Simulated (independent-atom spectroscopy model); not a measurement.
Calculated: angle-resolved photoelectron peak ratio of a uniform film on a substrate, with effective attenuation lengths from TPP-2M inelastic mean free paths (nominal band gaps) corrected for elastic scattering by the single-scattering albedo, Dirac-Hartree-Slater cross sections, magic-angle geometry in the dipole approximation. Angles are from the surface normal. Film TiO₂ (3.99 g/cm³) on Si (2.33 g/cm³), photon energy 1486.7 eV, peaks O 1s (film) and Si 2s (substrate).

Attenuation lengths: 1.77 nm for the film peak in the film, 2.37 nm for the substrate peak in the film and 2.75 nm in the substrate.

Question: The model is R = R∞·[1 − exp(−d/(L_f cos θ))]/exp(−d/(L_s cos θ)), with L_f and L_s the lengths of the film and substrate peaks in the film, and R∞ = 2.366 the ratio of the two bulk signals. How thick is the film?

| emission angle (°) | film/substrate ratio |
| --- | --- |
| 0 | 1.93 |
| 10 | 1.97 |
| 20 | 2.08 |
| 30 | 2.30 |
| 40 | 2.69 |
| 45 | 2.99 |
| 50 | 3.39 |
| 55 | 3.97 |

Answer: d = 1.2 nm. At normal emission 1 − exp(−d/L_f) = 0.492 and exp(−d/L_s) = 0.602, which gives R ≈ 1.93.
